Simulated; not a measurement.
AlNi3:
```
CELL_PARAMETERS angstrom
      3.52735     0.00000     0.00000
      0.00000     3.52735     0.00000
      0.00000     0.00000     3.52735
ATOMIC_POSITIONS crystal
  Al 0.00000 0.00000 0.00000
  Ni 0.00000 0.50000 0.50000
  Ni 0.50000 0.00000 0.50000
  Ni 0.50000 0.50000 0.00000
```
The run is spin-polarised; directions of the spins, atom by atom: 0 ↑ ↑ ↑.

Relaxed with r²SCAN. Special points in fractions of this cell's reciprocal vectors: Γ (0.000, 0.000, 0.000); X (0.000, 0.500, 0.000); M (0.500, 0.500, 0.000); R (0.500, 0.500, 0.500).

List the band energies nearest the Fermi level at these points for r²SCAN in a plane-wave PAW code.

In eV from the Fermi level; about four levels below and three above (degenerate sets whole), none deeper than 8.9 eV; … stands for higher levels left out; points with the same levels are listed once.

```json
[
 {"k": "Γ ↑", "below": "-0.53 -0.43 -0.43 -0.43", "above": "0.81 0.81 0.81"},
 {"k": "X ↑", "below": "-1.50 -1.36 -0.81 -0.43", "above": "5.75 5.75 5.77 5.77"},
 {"k": "M ↑", "below": "-1.51 -1.38 -1.26 -0.83", "above": "0.62 0.62 8.48 8.48"},
 {"k": "R ↑", "below": "-0.58 -0.58 -0.58 -0.40", "above": "3.72 …"},
 {"k": "Γ ↓", "below": "-1.30 -1.30 -1.30 -0.66 -0.66 -0.02", "above": "0.52 0.52 0.52"},
 {"k": "X ↓", "below": "-0.99 -0.96 -0.96 -0.53", "above": "0.52 5.77 5.77"},
 {"k": "M ↓", "below": "-1.28 -0.95 -0.61 -0.49", "above": "1.21 1.21 8.52 8.52"},
 {"k": "R ↓", "below": "-1.49 -1.49 -1.49 -1.07 -1.07 -0.54", "above": "0.21 0.21 0.21"}
]
```

Space group Pm-3m (Cu3Au type). The cell was relaxed with r²SCAN under the symmetry of its start. The final state is ferromagnetic, the only order run, not a proven ground state. Other orbital occupations within this spin state were not tried.

Potentials: the earlier of the program's two PAW sets. The files were generated under PBE; for other functionals the program regenerates the frozen cores, and for LDA and PBEsol the local potential too.
